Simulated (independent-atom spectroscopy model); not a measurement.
Simulated: angle-resolved photoelectron peak ratio of a uniform film on a substrate, with effective attenuation lengths from TPP-2M inelastic mean free paths (nominal band gaps) corrected for elastic scattering by the single-scattering albedo, Dirac-Hartree-Slater cross sections, magic-angle geometry in the dipole approximation. Angles are from the surface normal. Film In (6.92 g/cm³) on SiC (3.21 g/cm³), photon energy 5414.7 eV, peaks In 2p3/2 (film) and Si 1s (substrate).

Attenuation lengths: 3.03 nm for the film peak in the film, 5.94 nm for the substrate peak in the film and 5.94 nm in the substrate.

Problem. The model is R = R∞·[1 − exp(−d/(L_f cos θ))]/exp(−d/(L_s cos θ)), with L_f and L_s the lengths of the film and substrate peaks in the film, and R∞ = 2.355 the ratio of the two bulk signals. How thick is the film?

```
emission angle (°)  film/substrate ratio
                 0                  3.38
                10                  3.45
                20                  3.64
                30                  4.01
                40                  4.66
                45                  5.16
                50                  5.85
                55                  6.86
```

Solution. d = 4.0 nm. At normal emission 1 − exp(−d/L_f) = 0.733 and exp(−d/L_s) = 0.510, which gives R ≈ 3.38.
